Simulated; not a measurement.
The relaxation started from an entry of Materials Project.

The end point of a relaxation of Ti$_{2}$C. Space group R-3m (No. 166). The numbers are results of PBEsol (plane waves to 420 eV, PAW, scalar-relativistic), not measurements.

```cif
data_C3Ti6
_chemical_formula_sum 'Ti6 C3'
_space_group_name_H-M_alt 'R-3m :H'
_space_group_IT_number 166
_space_group_name_Hall '-R 3 2"'
_cell_length_a 3.05283
_cell_length_b 3.05283
_cell_length_c 14.31858
_cell_angle_alpha 90.000
_cell_angle_beta 90.000
_cell_angle_gamma 120.000
loop_
_atom_site_label
_atom_site_type_symbol
_atom_site_symmetry_multiplicity
_atom_site_Wyckoff_symbol
_atom_site_fract_x
_atom_site_fract_y
_atom_site_fract_z
_atom_site_occupancy
Ti1 Ti 6 c 0.00000 0.00000 0.24582 1
C1 C 3 b 0.00000 0.00000 0.50000 1
```
(The calculation used a cell of 3 atoms; values per cell refer to that cell.)

Volume per atom: 12.84 Å³
Band gap: zero (metallic)
Density of states at the Fermi level: about 0.61 states/eV/atom (0.05 eV Fermi–Dirac broadening, 18×18×18 k-mesh)
Shortest distances: C–Ti 2.10 Å; Ti–Ti 2.87 Å; C–C 3.05 Å
k-mesh: 18×18×18

Band energies at high-symmetry points (eV from the Fermi level; labels of this space group; no spin-orbit coupling), from −5 eV up to 1.5 eV:

| point | energies |
|---|---|
| Γ | -4.95 -2.58 -2.58 -2.01 0.50 0.50 1.01 |
| T | -2.42 -2.42 -0.88 0.10 0.88 0.88 |
| H2 | -4.08 -3.89 -2.85 -0.99 -0.57 0.53 1.30 |
| H0 | -4.08 -3.89 -2.85 -0.99 -0.57 0.53 1.30 |
| L | -4.74 -3.06 -2.46 -1.32 -0.99 0.15 |
| S0 | -4.05 -3.91 -2.84 -1.02 -0.53 0.54 1.18 |
| S2 | -4.05 -3.91 -2.84 -1.02 -0.53 0.54 1.18 |
| F | -2.90 -2.64 -1.73 -0.89 0.93 |

No spin polarisation in the result.

The run could not lose the symmetry of its start; a randomly shaken copy of 3 atoms returns to this structure.
